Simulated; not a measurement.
TePb (rock salt, space group No. 225) at seven volumes, DFT-PBEsol with PAW potentials, scaled uniformly. One row is withheld.

| V (Å³/atom) | P (GPa) | gap on the k-mesh (eV) |
|---|---|---|
| 30.421 | ? | ? |
| 31.423 | 3.21 | 0.50 |
| 32.426 | 1.47 | 0.58 |
| 33.429 | 0.01 | 0.65 |
| 34.432 | -1.24 | 0.71 |
| 35.435 | -2.29 | 0.76 |
| 36.438 | -3.18 | 0.81 |

Problem. Fit the shown pressures and predict the withheld one.

Solution. P = (3/2)B₀(x^(7/2) − x^(5/2))[1 + (3/4)(B′ − 4)(x − 1)] with x = (V₀/V)^(2/3). Least squares on the six rows gives V₀ = 33.433 Å³/atom, B₀ = 44.9 GPa, B′ = 4.56. At V = 30.421, x = 1.0650 and P = 5.26 GPa. The run itself gave 5.26 GPa.

Problem. Do the same for the gap.

Solution. A parabola in y = ln(V/V₀) gives E_g = 0.65 + (2.2)y + (-4)y² eV; at y = -0.0944 that is 0.41 eV. The run gave 0.41 eV.

Space group Fm-3m (rock salt). The cell was relaxed with PBEsol under the symmetry of its start. Spin–orbit coupling is left out wherever it is not named.

Potentials: the later of the program's two PAW sets.
